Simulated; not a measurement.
TaC (rock salt)

```xyz
4
Lattice="0.0000 4.4623 4.4623 2.2312 0.0000 2.2312 2.2312 2.2312 0.0000" Properties=species:S:1:pos:R:3 pbc="T T T"
C      0.0000     0.0000     0.0000
C      0.0000     2.2312     2.2312
Ta     2.2312     2.2312     2.2312
Ta     2.2312     4.4623     4.4623
```

In each cell atom 1 (C, nearest neighbour Ta at 2.231 Å; its periodic images, 3.2 Å or more away, move with it) moves by s·(0.577, 0.577, 0.577) (along Cartesian [111]), the rest being held.

All values below come from r2SCAN (plane waves to 500 eV, PAW, scalar-relativistic). k mesh 7×14×14 (Γ-centred), Fermi-Dirac smearing 0.05 eV. The energy includes the smearing's −TS. With partly filled bands, energies and forces of such displacements shift with the k mesh and the smearing. Spin-orbit coupling is left out, though Ta is heavy. TaC is run without spin polarisation. TaC was relaxed with its symmetry unable to fall. The zero of ΔE is the undisplaced structure. The last digit holds for this mesh only.

```csv
s (Å),ΔE (meV/cell)
-0.220,withheld
-0.176,223.3
-0.132,126.5
-0.088,56.5
-0.044,14.2
0.000,0.0
0.044,14.2
0.088,56.5
0.132,126.5
0.176,223.3
0.220,withheld
```

Task: Fit an even polynomial form (powers 2, 4) to the given rows and predict ΔE at s = -0.220.

Result: Least squares on the 9 given rows: ΔE = (7326)·s² + (-3794)·s⁴, in meV/cell with s in Å; root-mean-square residual 0.02 meV/cell. At -0.220 the fit gives 345.7 meV/cell; the calculation gives 346.6 meV/cell, so the extrapolation is off by -0.9 (-0.3 %). The quadratic term alone would give 354.6 meV/cell.

(For displaced atoms, the force is minus the slope of the energy, and its curvature is a force constant, which sets phonon frequencies.)
